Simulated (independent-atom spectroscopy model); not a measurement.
KMo₂Cl₇O₂: electron backscattering and penetration

Material: KMo₂Cl₇O₂, density 2.463 g/cm³ (from a DFT-relaxed cell). Monte Carlo simulation with 6000 electron tracks, free-atom Dirac elastic cross sections and the Joy-Luo stopping power; no straggling, secondaries or channelling.

Input settings:

```yaml
task: "sem"
elements: ["K", "Mo", "Cl", "O"]
counts: [1, 2, 7, 2]
density: 2.463   # g/cm^3
beam_energy: [2, 30, 50]   # keV
tilt: 60   # deg
```

Beam tilt 60° from the normal.

```
beam (keV)  backscatter coefficient  mean exit energy / beam energy  depth holding 99 % of tracks (nm)  median deposition depth (nm)  radius holding 90 % of exits (nm)
         2                     0.45                            0.72                                 82                            19                                 53
        30                     0.48                            0.77                               6400                          1700                               4300
        50                     0.48                            0.77                              16000                          4300                              10000
```

Run: 2.1 s of CPU time on 1 thread of Intel(R) Xeon(R) Processor @ 2.60GHz (shared host), peak memory 0.87 GiB.
